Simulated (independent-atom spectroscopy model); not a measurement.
Angle-resolved photoemission from 17 nm HfO₂ on Si

Model calculation of the angle-resolved photoelectron peak ratio of a uniform film on a substrate, with effective attenuation lengths from TPP-2M inelastic mean free paths (nominal band gaps) corrected for elastic scattering by the single-scattering albedo, Dirac-Hartree-Slater cross sections, magic-angle geometry in the dipole approximation. Angles are from the surface normal. Film HfO₂ (9.57 g/cm³) on Si (2.33 g/cm³), photon energy 9251.7 eV, peaks Hf 3p3/2 (film) and Si 1s (substrate).

Attenuation lengths: 7.34 nm for the film peak in the film, 7.59 nm for the substrate peak in the film and 12.1 nm in the substrate.

The ratio is R = R∞·[1 − exp(−d/(L_f cos θ))]/exp(−d/(L_s cos θ)), with L_f and L_s the first two lengths and R∞ = 1.468 the ratio of the bulk signals, which holds the third.

```tsv
emission angle (°)	film/substrate ratio
0	12.4
10	12.9
20	14.6
30	18.2
40	26.0
45	33.6
50	46.7
55	71.8
```
